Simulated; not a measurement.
Monolayer Mo₂CO₂ (M2XT2 MXene (mixed sites)-type, P3m1 in the vacuum cell, 5 atoms) is relaxed with DFT-PBE with PAW potentials. What in-plane lattice and thickness result?

a = 2.911 Å; 5.11 Å between the outermost nuclei.

Electronic character: metallic. Work function: 7.31 from the upper, 6.59 eV from the lower vacuum level. Step of the vacuum level across the layer: 0.72 eV. Gap with spin–orbit coupling: none. Highest zone-centre frequency: 724 cm⁻¹. Dynamical stability at Γ: no clearly imaginary mode.

The layer was typed in or built on a layer type; whether it exists free-standing was not checked. The PBE relaxation kept the symmetry of its start. The run is not spin-polarised. No Hubbard U is applied. As this level gives no gap, phonon frequencies hold no LO–TO term and depend on the k-mesh and smearing (Fermi–Dirac, 0.1 eV here). Spin–orbit coupling is left out wherever it is not named.

Potentials: the later of the program's two PAW sets.
